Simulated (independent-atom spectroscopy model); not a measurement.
X-ray reflectivity of HfO₂ / La / SiO₂

Model calculation of the specular X-ray reflectivity by Parratt recursion with Névot-Croce roughness and Henke factors; no beam divergence or background; θ is the grazing angle of incidence, not 2θ. Photon energy 17479.3 eV; layers from the top.

```tsv
layer	density (g/cm³)	thickness (nm)	roughness of its top (nm)
HfO₂	8.79	2.71	0.9
La	5.73	13.4	0.54
SiO₂	2.2	substrate	0.39
```

(θ (°), log₁₀ R): (0.080, -0.04), (0.110, -0.07), (0.140, -0.18), (0.170, -0.76), (0.200, -1.34), (0.230, -1.21), (0.260, -1.63), (0.290, -2.17), (0.320, -1.99), (0.350, -2.04), (0.380, -2.48), (0.410, -2.99), (0.440, -2.79), (0.470, -2.80), (0.500, -3.20), (0.530, -4.07), (0.560, -3.85), (0.590, -3.66), (0.620, -3.92), (0.650, -4.73), (0.680, -5.46), (0.710, -4.77), (0.740, -4.74), (0.770, -4.83), (0.800, -4.96), (0.830, -5.34), (0.860, -5.89), (0.890, -5.33), (0.920, -5.11), (0.950, -5.26), (0.980, -5.91), (1.010, -6.38), (1.040, -5.66), (1.070, -5.55), (1.100, -5.80), (1.130, -6.48), (1.160, -6.59), (1.190, -6.13), (1.220, -6.08), (1.250, -6.34)

The reflectivity stays below one half from 0.17° on. Away from its ends the grid shows 8 minima deeper than 0.02 in log₁₀ R, and log₁₀ R is -6.3 at 1.25°.
